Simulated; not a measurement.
Here is the system:

InSb:
```xyz
4
Lattice="4.5973 0.0000 0.0000 -2.2986 3.9814 0.0000 0.0000 0.0000 7.5657" Properties=species:S:1:pos:R:3 pbc="T T T"
In     0.0000     2.6543     0.0033
Sb     0.0000     2.6543     2.8338
In     2.2986     1.3271     3.7862
Sb     2.2986     1.3271     6.6166
```

This is the PBEsol-relaxed structure.

All from PBEsol (plane waves, PAW), unless another level is named. Predict the electronic character.

no gap, with almost no states at the Fermi level (zero-gap or semimetallic).

Give the HSE06 gap on the PBEsol cell.

0.40 eV (a hybrid on a coarse mesh can open a false gap in a semimetal).

What about the formation energy from the elements (no fitted shifts)?

-0.067 eV/atom.

What about the gap with spin–orbit coupling?

none (metallic).

Space group P6_3mc (wurtzite). The start of the workflow was typed in or built on a structure type; neither database checked (COD, Materials Project) lists it. It is not the phase usual at ambient conditions (space group No. 216). The PBEsol relaxation kept the symmetry of its start; of distortions, only those at the zone centre were tested. The references are the lowest solids computed at this level, not always the standard phases. Scalar-relativistic: spin–orbit coupling is off unless named, which matters more the heavier the elements.

Potentials: the earlier of the program's two PAW sets. The files were generated under PBE; for other functionals the program regenerates the frozen cores, and for LDA and PBEsol the local potential too.
